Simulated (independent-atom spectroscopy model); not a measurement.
# Ion backscattering of Yb₈Si₁₁

Material: Yb₈Si₁₁, density 6.707 g/cm³ (from a DFT-relaxed cell). Calculated for a thin film: kinematic factor at the mean atomic weight, Rutherford cross section in the laboratory frame with L'Ecuyer screening, area = atoms × cross section. Energy loss, isotope splitting and nuclear resonances are left out, resolution is ideal, and atoms about as light as the ion give no peak.

Conditions: 3 MeV ⁷Li ions, scattering angle 170°.

| energy (keV) | assignment | relative intensity | kinematic factor | cross section (b/sr) |
| --- | --- | --- | --- | --- |
| 1089 | Si | 4.9 | 0.3630 | 0.227 |
| 2554 | Yb | 100.0 | 0.8513 | 6.33 |

**Question.** How do the shares of the listed intensity compare with the atomic fractions?

**Answer.** Yb: 95.3 % of the intensity, 42.1 % of the atoms; Si: 4.7 % of the intensity, 57.9 % of the atoms. The Rutherford cross section grows roughly as Z².
